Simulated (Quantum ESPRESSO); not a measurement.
## Br in BaHCl: quadrupolar couplings

Host, cell and atoms relaxed with PBE and no dispersion term (field gradients by PBE PAW (JTH datasets; density from pw.x of a modified build of Quantum ESPRESSO, gradients reconstructed from it by a script), 30 Ha, k-mesh 5×5×3 through Γ):

```tsv
site	site symmetry	Vzz (a.u.)	η_Q	∣C_Q∣ (MHz)
Ba (atoms 1, 2)	4mm	0.043	0.00	2.50 (¹³⁷Ba)
H (atoms 3, 4)	-4m2	under 0.02	–	under 0.013 (²H)
Cl (atoms 5, 6)	4mm	-0.086	0.00	1.65 (³⁵Cl)
```

Its cell: a = b = 4.4377 Å, c = 7.3089 Å, α = β = γ = 90.00°.

Changed cell (atom 5 is the new one; 30 Ha, k-mesh 5×5×3 through Γ):

```
Ba2BrClH2
1.0
    4.50177     0.00000     0.00000
    0.00000     4.50177     0.00000
    0.00000     0.00000     7.42703
Ba H Br Cl
2 2 1 1
Cartesian
  0.00000   2.25088   5.96311
  2.25088   0.00000   1.49641
  2.25088   2.25088   0.00548
  0.00000   0.00000   0.00548
  2.25088   0.00000   4.85178
  0.00000   2.25088   2.53181
```
The cell was made here from a computed Materials Project entry: one of 2 Cl replaced by Br, cell and atoms relaxed (PBE without dispersion, pw.x of Quantum ESPRESSO, symmetry kept). The parent is BaHCl in P4/nmm; whether this form has been observed was not checked. The swapped cell is a model, not a known phase. Stability against distortions was not tested.

Quadrupole moments taken as inputs (sizes, barn, from the tables of PySCF and pymatgen): ¹³⁷Ba 0.245, ²H 0.00286, ³⁵Cl 0.0817, ⁷⁹Br 0.313.

Principal values are ordered |Vxx| ≤ |Vyy| ≤ |Vzz|, η = (Vxx − Vyy)/Vzz, and C_Q = eQVzz/h is given by its size. Cores are frozen. Against all-electron runs on small test molecules, this scheme's |Vzz| missed by −5 % on Br, −3 to −9 % on Cl. Ba had no test against all-electron runs. Spin–orbit coupling is left out, a limit on Ba.

Task: What do the sites of the changed cell show?

Result: 
```csv
site,distance to atom 5 (Å),Vzz (a.u.),η_Q,∣C_Q∣ (MHz)
Ba1 (atom 1),3.37,0.265,0.00,15.2
Ba2 (atom 2),3.36,0.095,0.00,5.46
"H (atoms 3, 4)",3.42,under 0.02,–,under 0.013
Br (atom 5),–,-0.107,0.00,7.86
Cl (atom 6),3.94,-0.076,0.00,1.45
```
The swap repeats in every cell, so this is an ordered compound and not a dilute impurity.
